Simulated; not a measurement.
An input:

Input:
```yaml
crystal:
  lattice:
    - [1.6471435461, -6.4498671333, 0.0]
    - [1.6471435461, 6.4498671333, 0.0]
    - [0.0, 0.0, 6.0407976241]
  atoms:
    - { symbol: W, position: [0.8968722755, 0.1031277245, 0.5026815782] }
    - { symbol: W, position: [0.1031277245, 0.8968722755, 0.0026815782] }
    - { symbol: Sb, position: [0.5588075267, 0.4411924733, 0.3602703108] }
    - { symbol: Sb, position: [0.4411924733, 0.5588075267, 0.8602703108] }
    - { symbol: Sb, position: [0.2924265635, 0.7075734365, 0.2120581109] }
    - { symbol: Sb, position: [0.7075734365, 0.2924265635, 0.7120581109] }
kpoints:
  mp_grid: { grid: [13, 13, 7] }
basis: { xc_grid: 2 }
hamiltonian:
  xc: pbesol
  pseudopotentials: { paw: { folder: ./paw }, kind: paw }
scf:
  occupations: { method: gaussian, width: 0.05 }
relax:
  f_tol: 0.002
  max_steps: 60
  cell: { stress_tol: 0.008 }
output: { eigenvalues: true }
```

Task: How many symmetry operations and irreducible k-points will the run report?

Result: 4 operations, 196 of 1183 k-points.

Task: With a cutoff of 420 eV, how many plane waves at Γ?

Result: 2497.

It took about 21 core-minutes (a rough figure) on shared server cores.

Space group Cmc2_1. The start of the workflow was typed in or built on a structure type; neither database checked (COD, Materials Project) lists it. Its standing as an ambient phase is unchecked. The cell was relaxed with PBEsol under the symmetry of its start; whether a distortion lowers the energy is not shown. The run is not spin-polarised. Its formation energy is positive at this level, so the cell may be metastable or incomplete. Spin–orbit coupling is left out wherever it is not named.

Potentials: the earlier of the program's two PAW sets. The files were generated under PBE; for other functionals the program regenerates the frozen cores, and for LDA and PBEsol the local potential too.

The program is a plane-wave DFT code.
